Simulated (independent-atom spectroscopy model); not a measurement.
Line intensities are computed for a thin foil, without absorption or detector efficiency. Only a fixed set of main lines is modelled (Kα, Kβ; from Sc Lℓ, Lη, Lα, Lβ1-4,6,15, Lγ1-3; from Gd Mα and Mβ, which are rough), and Siegbahn partners within 80 eV are merged at their weighted mean. Lines under 0.5 % are left out. Conditions: 300 keV beam, spectrum up to 20 keV.

Task: Which composition gives this spectrum?

```csv
energy (keV),relative intensity
1.522,100.0
1.570,25.9
2.347,59.1
2.444,30.6
6.545,2.8
7.411,63.1
7.580,0.71
8.313,5.2
8.402,26.6
8.456,0.66
8.537,6.9
8.757,10.7
9.184,2.0
9.780,4.7
10.121,3.0
10.450,4.0
10.551,34.8
12.142,0.50
12.307,1.8
12.614,13.5
12.620,7.4
12.794,1.9
14.765,2.8
15.216,0.54
```

In this model the signal per atom, relative to the largest, is 1.00 for the peak at 1.522, 0.985 for the peak at 2.347.

A. Yb₁₀Pb
B. YbPb₃
C. Yb₅Pb₃
D. YbPb

Result: C. Assignments: 1.522 Yb Mα1,2, 1.570 Yb Mβ, 2.347 Pb Mα1,2, 2.444 Pb Mβ, 6.545 Yb Lℓ, 7.411 Yb Lα1,2, 7.580 Yb Lη, 8.313 Yb Lβ4, 8.402 Yb Lβ1, 8.456 Yb Lβ6, 8.537 Yb Lβ3, 8.757 Yb Lβ2,15, 9.184 Pb Lℓ, 9.780 Yb Lγ1, 10.121 Yb Lγ2,3, 10.450 Pb Lα2, 10.551 Pb Lα1, 12.142 Pb Lβ6, 12.307 Pb Lβ4, 12.614 Pb Lβ1, 12.620 Pb Lβ2,15, 12.794 Pb Lβ3, 14.765 Pb Lγ1, 15.216 Pb Lγ3. Intensity over signal per atom gives Yb 100.0/1.00 ≈ 100, Pb 59.1/0.985 ≈ 60, in the ratio 5 : 3.
